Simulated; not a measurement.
Data:

SiC:
```cif
data_CSi
_chemical_formula_sum 'Si1 C1'
_space_group_name_H-M_alt 'P 1'
_space_group_IT_number 1
_cell_length_a 2.85201
_cell_length_b 2.85201
_cell_length_c 2.85201
_cell_angle_alpha 60.000
_cell_angle_beta 60.000
_cell_angle_gamma 60.000
loop_
_space_group_symop_operation_xyz
  'x, y, z'
loop_
_atom_site_label
_atom_site_type_symbol
_atom_site_fract_x
_atom_site_fract_y
_atom_site_fract_z
_atom_site_occupancy
Si1 Si 0.00000 0.00000 0.00000 1
C1 C 0.50000 0.50000 0.50000 1
```

This is the PBEsol-relaxed structure.

**Question.** All from PBEsol (plane waves, PAW), unless another level is named. Estimate the electronic character.

**Answer.** metallic (no gap).

**Question.** What about the formation energy from the elements (no fitted shifts)?

**Answer.** 0.39 eV/atom.

**Question.** Predict the density of states at the Fermi level.

**Answer.** 0.18 states/eV per atom (mean over ±0.08 eV).

Space group Fm-3m (rock salt). This is a known high-pressure phase of the composition, computed here at zero pressure and temperature. Symmetry was held in the PBEsol relaxation; whether a distortion lowers the energy is not shown. Its formation energy is positive at this level, so the cell may be metastable or incomplete. The references are the lowest solids computed at this level, not always the standard phases.

Potentials: the earlier of the program's two PAW sets. The files were generated under PBE; for other functionals the program regenerates the frozen cores, and for LDA and PBEsol the local potential too.
